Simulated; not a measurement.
The cell whose phonons are given is a generated cell of Cd: the first start was made by placing the elements on the sites of a structure type, and the end was not matched to a known phase here, so it may be hypothetical. Known forms of Cd include space group No. 194.

Phonons of a relaxed structure of Cd by density-functional perturbation theory (low response-accuracy setting, no LO–TO term) at Γ and zone-boundary points with q components 0 or ½ of the primitive reciprocal vectors. These are r2SCAN (plane waves to 500 eV, PAW, scalar-relativistic) values and carry that method's errors. Γ-centred k-mesh 18×18×18, Fermi–Dirac smearing 0.05 eV. The values are rounded to 5 cm⁻¹; in metals and narrow-gap cells they move by 10 % and more with mesh and smearing.

```xyz
1
Lattice="-1.7674 1.7674 1.7674 1.7674 -1.7674 1.7674 1.7674 1.7674 -1.7674" Properties=species:S:1:pos:R:3 pbc="T T T"
Cd     0.0000     0.0000     0.0000
```

Space group Im-3m (No. 229), bcc (W type).

```tsv
q	wavenumbers (cm⁻¹; i marks imaginary)
Γ	0 (×3)
N (½, 0, 0)	45i, 60, 125
H (½, ½, ½)	90 (×3)
```

It is dynamically unstable: imaginary modes at N (½, 0, 0) (45i cm⁻¹).

Following the mode at N (½, 0, 0): The pattern moves Cd by 1.00 (largest amplitude of each element, relative to the largest of all) and lowers the symmetry to Cmcm (No. 63) in a cell of 2 atoms. On relaxation it does not go back: it reaches P6₃/mmc (No. 194), hcp (Mg type), 0.09 eV/atom below the parent; volume -0.2 %.

Space group P6₃/mmc (No. 194); a = b = 2.962 Å, c = 5.800 Å, α = β = 90.00°, γ = 120.00°

```csv
atom,site,symmetry,x,y,z
Cd,2d,-6m2,0.6667,0.3333,0.2500
```

No spin polarisation in the result.
